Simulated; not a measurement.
Mg₂NF:
```cif
data_F2Mg4N2
_chemical_formula_sum 'Mg4 N2 F2'
_space_group_name_H-M_alt 'P 1'
_space_group_IT_number 1
_cell_length_a 5.82253
_cell_length_b 5.82253
_cell_length_c 5.82253
_cell_angle_alpha 137.854
_cell_angle_beta 137.854
_cell_angle_gamma 61.126
loop_
_space_group_symop_operation_xyz
  'x, y, z'
loop_
_atom_site_label
_atom_site_type_symbol
_atom_site_fract_x
_atom_site_fract_y
_atom_site_fract_z
_atom_site_occupancy
Mg1 Mg 0.21326 0.21326 0.00000 1
Mg2 Mg 0.96326 0.46326 0.50000 1
Mg3 Mg 0.53674 0.03674 0.50000 1
Mg4 Mg 0.78674 0.78674 0.00000 1
N1 N 0.00000 0.00000 0.00000 1
N2 N 0.75000 0.25000 0.50000 1
F1 F 0.50000 0.50000 0.00000 1
F2 F 0.25000 0.75000 0.50000 1
```

Relaxed with PBEsol.

Q: Give the optical modes at the zone centre with their infrared activity from DFPT, PBEsol (plane waves, PAW).

A: Transverse frequencies, without the LO–TO term; a row sums one degenerate level.

| ω (cm⁻¹) | degeneracy | IR ((D/Å)²/amu) | activity | symmetry |
|---|---|---|---|---|
| 115 | 1 | 0.00 | IR-inactive | B1g |
| 147 | 1 | 6.33 | IR | A2u |
| 195 | 2 | 0.00 | IR-inactive | Eg |
| 291 | 2 | 0.00 | IR-inactive | Eg |
| 303 | 2 | 34.17 | IR | Eu |
| 307 | 1 | 0.00 | IR-inactive | B2u |
| 310 | 1 | 0.00 | IR-inactive | A1g |
| 326 | 2 | 0.00 | IR-inactive | Eu |
| 375 | 1 | 0.00 | IR-inactive | B1g |
| 383 | 2 | 0.00 | IR-inactive | Eg |
| 471 | 1 | 28.97 | IR | A2u |
| 534 | 2 | 34.81 | IR | Eu |
| 542 | 2 | 0.00 | IR-inactive | Eg |
| 561 | 1 | 0.00 | IR-inactive | B1g |

Q: How high does the top mode go among those that the LO–TO term moves?

A: 671 cm⁻¹ for q along x, 671 cm⁻¹ for q along y, 647 cm⁻¹ for q along z.

Space group I4_1/amd. The first step of the workflow began from a Materials Project structure, measured or hypothetical; the Crystallography Open Database files this formula in space group No. 141, but the cells were not matched. Its standing as an ambient phase is unchecked. Symmetry was held in the PBEsol relaxation; its stability against distortions is not shown here.

Potentials: the later of the program's two PAW sets.
